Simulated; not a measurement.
GaSe in space group P6_3/mmc (No. 194; Ga on 4f, Se on 4f), the unnamed program at the LDA level (PAW), all energies at zero smearing, with the estimated change up to a 700 eV cutoff added, with one set of potentials and settings (totals compare only within such a set). Cell of 8 atoms (4 Ga, 4 Se): -36365.330 eV.

```tsv
element	reference phase	E (eV/atom)
Ga	Cmce, 4 atoms in the cell	-3706.9815
Se	P3_121, 3 atoms in the cell	-5383.2604
```

Formation energy per atom, worked out: (-36365.330 − 4×(-3706.9815) − 4×(-5383.2604))/8 = -0.545 eV/atom (-53 kJ per mol of atoms), at 0 K, without zero-point energy or fitted corrections.

Symmetry was held in the LDA relaxation. A crystal of weakly bound layers computed without a dispersion correction: the cell and the soft elastic constants depend strongly on that. The references are the lowest solids computed at this level, not always the standard phases.

Potentials: the later of the program's two PAW sets.
